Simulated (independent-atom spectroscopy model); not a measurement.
Electron backscattering and penetration of NdBr₃

Material: NdBr₃, density 5.091 g/cm³ (from a DFT-relaxed cell). Simulated by single-scattering Monte Carlo in a thick homogeneous target (6000 tracks per energy, so values carry statistical noise): Dirac partial-wave elastic cross sections of free atoms and continuous slowing down by the Joy-Luo formula, without straggling or secondary electrons. Tracks are followed down to 3 % of the beam energy or 100 eV, whichever is larger.

Input settings:

```yaml
task: "sem"
elements: ["Nd", "Br"]
counts: [1, 3]
density: 5.091   # g/cm^3
beam_energy: [2, 30, 50]   # keV
tilt: 0   # deg
```

Beam tilt 0° from the normal.

| beam (keV) | backscatter coefficient | mean exit energy / beam energy | depth holding 99 % of tracks (nm) | median deposition depth (nm) | radius holding 90 % of exits (nm) |
| --- | --- | --- | --- | --- | --- |
| 2 | 0.37 | 0.72 | 61 | 17 | 27 |
| 30 | 0.38 | 0.73 | 3600 | 1100 | 2000 |
| 50 | 0.39 | 0.73 | 8300 | 2500 | 4700 |

Run: 2.8 s of CPU time on 1 thread of Intel(R) Xeon(R) Processor @ 2.60GHz (shared host), peak memory 0.87 GiB.
